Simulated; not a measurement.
Data:

ZnSe:
```cif
data_Se4Zn4
_chemical_formula_sum 'Se4 Zn4'
_space_group_name_H-M_alt 'Fm-3m'
_space_group_IT_number 225
_space_group_name_Hall '-F 4 2 3'
_cell_length_a 5.31613
_cell_length_b 5.31613
_cell_length_c 5.31613
_cell_angle_alpha 90.000
_cell_angle_beta 90.000
_cell_angle_gamma 90.000
loop_
_atom_site_label
_atom_site_type_symbol
_atom_site_symmetry_multiplicity
_atom_site_Wyckoff_symbol
_atom_site_fract_x
_atom_site_fract_y
_atom_site_fract_z
_atom_site_occupancy
Se1 Se 4 a 0.00000 0.00000 0.00000 1
Zn1 Zn 4 b 0.50000 0.50000 0.50000 1
```
(The calculation used a cell of 2 atoms; values per cell refer to that cell.)

This is the r²SCAN-relaxed structure.

All from r²SCAN in a plane-wave PAW code, unless another level is named. Give the electronic character.

metallic (no gap).

What about the formation energy from the elements (no fitted shifts)?

-0.53 eV/atom.

And the density of states at the Fermi level?

0.19 states/eV per atom (mean over ±0.08 eV).

This is a known high-pressure phase of the composition, computed here at zero pressure and temperature. The cell was relaxed with r²SCAN under the symmetry of its start; its stability against distortions is not shown here. The references are the lowest solids computed at this level, not always the standard phases. Scalar-relativistic: spin–orbit coupling is off unless named, which matters more the heavier the elements.

Potentials: the later of the program's two PAW sets.
